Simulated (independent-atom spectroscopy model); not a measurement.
**Mg₅Pd: ion backscattering**

Material: Mg₅Pd, density 3.278 g/cm³ (from a DFT-relaxed cell). Simulated ion backscattering from a thin film (Rutherford cross sections with L'Ecuyer screening, mean atomic weights, no energy loss or resonances); ideal resolution, and atoms about as light as the ion give no peak.

Input settings:

```yaml
task: "rbs"
elements: ["Mg", "Pd"]
counts: [5, 1]
density: 3.278   # g/cm^3
ion: "He"
ion_energy: 2.0   # MeV
scattering_angle: 120   # deg
```

Conditions: 2 MeV ⁴He ions, scattering angle 120°.

```tsv
energy (keV)	assignment	relative intensity	kinematic factor	cross section (b/sr)
1214	Mg	33.3	0.6070	0.321
1786	Pd	100.0	0.8932	4.83
```

**Question.** How do the shares of the listed intensity compare with the atomic fractions?

**Answer.** Pd: 75.0 % of the intensity, 16.7 % of the atoms; Mg: 25.0 % of the intensity, 83.3 % of the atoms. The Rutherford cross section grows roughly as Z².
